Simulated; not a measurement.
LiSiN:
```cif
data_Li2N2Si2
_chemical_formula_sum 'Li2 Si2 N2'
_space_group_name_H-M_alt 'P 1'
_space_group_IT_number 1
_cell_length_a 2.81596
_cell_length_b 2.81596
_cell_length_c 9.22919
_cell_angle_alpha 90.000
_cell_angle_beta 90.000
_cell_angle_gamma 120.000
loop_
_space_group_symop_operation_xyz
  'x, y, z'
loop_
_atom_site_label
_atom_site_type_symbol
_atom_site_fract_x
_atom_site_fract_y
_atom_site_fract_z
_atom_site_occupancy
Li1 Li 0.33333 0.66667 0.26998 1
Li2 Li 0.66667 0.33333 0.76998 1
Si1 Si 0.00000 0.00000 0.01455 1
Si2 Si 0.00000 0.00000 0.51455 1
N1 N 0.33333 0.66667 0.60629 1
N2 N 0.66667 0.33333 0.10629 1
```

Relaxed with PBEsol.

Task: Which orbitals make up the states near the band edges in DFT-PBEsol with PAW potentials?

Result: Top 1 eV of the valence band: Si 3p 42 %, N 2p 32 %, Si 3s 18 %. Bottom 1 eV of the conduction band: Si 3p 43 %, N 2p 22 %, Si 3s 7 %, N 2s 7 %, Li 2s 6 %, outside the projected shells 15 %. Projections are on Löwdin-orthogonalised atomic valence shells; empty p or d shells of many metals are not among them.

Task: Tabulate the density of states.

Result: States/eV per cell of 6 atoms, in 0.25 eV bins, energy from the valence-band maximum.

| E (eV) | total | N 2p | Si 3p | Si 3s |
|---|---|---|---|---|
| -7.87 | 1.73 | 0.68 | 0.37 | 0.34 |
| -7.62 | 2.35 | 0.92 | 0.52 | 0.45 |
| -7.37 | 1.51 | 0.62 | 0.35 | 0.28 |
| -7.12 | 0.69 | 0.34 | 0.17 | 0.10 |
| -6.87 | 0.43 | 0.26 | 0.12 | 0.03 |
| -6.62 | 0.66 | 0.40 | 0.19 | 0.04 |
| -6.37 | 2.02 | 1.20 | 0.58 | 0.08 |
| -6.12 | 2.95 | 1.77 | 0.84 | 0.12 |
| -5.87 | 2.28 | 1.37 | 0.60 | 0.11 |
| -5.62 | 1.73 | 1.06 | 0.40 | 0.09 |
| -5.37 | 2.31 | 1.49 | 0.46 | 0.14 |
| -5.12 | 2.88 | 1.94 | 0.51 | 0.15 |
| -4.87 | 3.19 | 2.26 | 0.52 | 0.11 |
| -4.62 | 3.38 | 2.52 | 0.53 | 0.07 |
| -4.37 | 2.59 | 2.02 | 0.42 | 0.04 |
| -4.12 | 1.52 | 1.21 | 0.23 | 0.03 |
| -3.87 | 1.29 | 1.04 | 0.17 | 0.02 |
| -3.62 | 1.14 | 0.93 | 0.14 | 0.01 |
| -3.37 | 1.00 | 0.83 | 0.11 | 0.01 |
| -3.12 | 0.94 | 0.79 | 0.09 | 0.00 |
| -2.87 | 1.19 | 0.88 | 0.14 | 0.00 |
| -2.62 | 0.64 | 0.27 | 0.14 | 0.00 |
| -2.37 | 0.70 | 0.27 | 0.18 | 0.01 |
| -2.12 | 0.90 | 0.34 | 0.24 | 0.03 |
| -1.87 | 1.32 | 0.48 | 0.43 | 0.09 |
| -1.62 | 2.34 | 0.70 | 0.95 | 0.28 |
| -1.37 | 2.39 | 0.73 | 0.98 | 0.35 |
| -1.12 | 3.47 | 1.02 | 1.46 | 0.60 |
| -0.87 | 3.01 | 1.02 | 1.20 | 0.51 |
| -0.62 | 0.53 | 0.13 | 0.25 | 0.11 |
| -0.37 | 0.13 | 0.01 | 0.07 | 0.04 |
| -0.12 | 0.02 | 0.00 | 0.01 | 0.01 |
| 0.13 | 0.00 | 0.00 | 0.00 | 0.00 |
| 0.38 | 0.00 | 0.00 | 0.00 | 0.00 |
| 0.63 | 0.00 | 0.00 | 0.00 | 0.00 |
| 0.88 | 0.00 | 0.00 | 0.00 | 0.00 |
| 1.13 | 0.47 | 0.10 | 0.19 | 0.04 |
| 1.38 | 1.73 | 0.39 | 0.73 | 0.13 |
| 1.63 | 1.70 | 0.38 | 0.73 | 0.12 |
| 1.88 | 1.64 | 0.36 | 0.72 | 0.12 |
| 2.13 | 1.10 | 0.21 | 0.49 | 0.09 |
| 2.38 | 0.93 | 0.15 | 0.43 | 0.09 |
| 2.63 | 0.80 | 0.12 | 0.37 | 0.08 |
| 2.88 | 0.70 | 0.09 | 0.33 | 0.07 |
| 3.13 | 0.67 | 0.08 | 0.32 | 0.07 |
| 3.38 | 0.61 | 0.07 | 0.29 | 0.06 |
| 3.63 | 0.60 | 0.06 | 0.28 | 0.06 |
| 3.88 | 0.70 | 0.06 | 0.28 | 0.07 |
| 4.13 | 1.90 | 0.17 | 0.65 | 0.11 |
| 4.38 | 2.19 | 0.20 | 0.74 | 0.13 |
| 4.63 | 2.33 | 0.20 | 0.64 | 0.19 |
| 4.88 | 3.40 | 0.29 | 0.64 | 0.33 |
| 5.13 | 3.21 | 0.30 | 0.61 | 0.36 |
| 5.38 | 2.99 | 0.32 | 0.49 | 0.42 |
| 5.63 | 2.38 | 0.27 | 0.35 | 0.39 |
| 5.88 | 2.17 | 0.26 | 0.35 | 0.34 |

Space group P6_3mc. The start of the workflow was typed in or built on a structure type; neither database checked (COD, Materials Project) lists it. Whether it is the stable phase at ambient conditions was not checked. The cell was relaxed with PBEsol under the symmetry of its start; whether a distortion lowers the energy is not shown.

Potentials: the earlier of the program's two PAW sets. The files were generated under PBE; for other functionals the program regenerates the frozen cores, and for LDA and PBEsol the local potential too.
